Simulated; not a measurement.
In DFT-PBE with PAW potentials, MoPt₂ in the orthorhombic phase (Immm; Mo on 2a, Pt on 4i) relaxes to a = 2.778 Å, b = 3.975 Å, c = 8.361 Å. Mo has 12 nearest neighbours from 2.78 Å (cuboctahedral); Pt has 12 nearest neighbours from 2.73 Å (cuboctahedral). Its formation energy from the elements is -0.38 eV/atom, with no fitted shifts.

Electronic character: metallic (no gap).

The workflow started from a Materials Project entry (that database holds measured and hypothetical structures alike); the Crystallography Open Database files this formula in space group No. 71, but the cells were not matched. Its standing as an ambient phase is unchecked. Symmetry was held in the PBE relaxation; its stability against distortions is not shown here. The run is not spin-polarised. Axis ratios of metals converge slowly with the k-mesh, so a and c are less sure than the volume. The references are the lowest solids computed at this level, not always the standard phases. Spin–orbit coupling is left out wherever it is not named.

Potentials: the later of the program's two PAW sets.
